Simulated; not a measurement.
Phonons of a relaxed structure of AlNi by density-functional perturbation theory (low response-accuracy setting, no LO–TO term) at Γ and zone-boundary points with q components 0 or ½ of the primitive reciprocal vectors. Method: PBEsol (plane waves to 420 eV, PAW, scalar-relativistic). Γ-centred k-mesh 14×14×14, Fermi–Dirac smearing 0.05 eV. The values are rounded to 5 cm⁻¹; in metals and narrow-gap cells they move by 10 % and more with mesh and smearing.

```
CELL_PARAMETERS angstrom
      2.86215     0.00000     0.00000
      0.00000     2.86215     0.00000
      0.00000     0.00000     2.86215
ATOMIC_POSITIONS crystal
  Al 0.50000 0.50000 0.50000
  Ni 0.00000 0.00000 0.00000
```

Space group Pm-3m (No. 221), CsCl type.

| q | wavenumbers (cm⁻¹; i marks imaginary) |
|---|---|
| Γ | 0 (×3), 300 (×3) |
| X (½, 0, 0) | 175 (×2), 205, 270 (×2), 370 |
| M (½, ½, 0) | 130 (×2), 195, 260, 360 (×2) |
| R (½, ½, ½) | 170 (×3), 345 (×3) |

Q: What do these wavenumbers say about the structure?

A: No instability shows at these points (nothing beyond 15i cm⁻¹, the threshold used here). Other wavevectors were not sampled, so this does not prove stability.

The relaxation started spin-polarised, with a moment on Ni, and ended non-magnetic. The phonons were computed without spin polarisation.
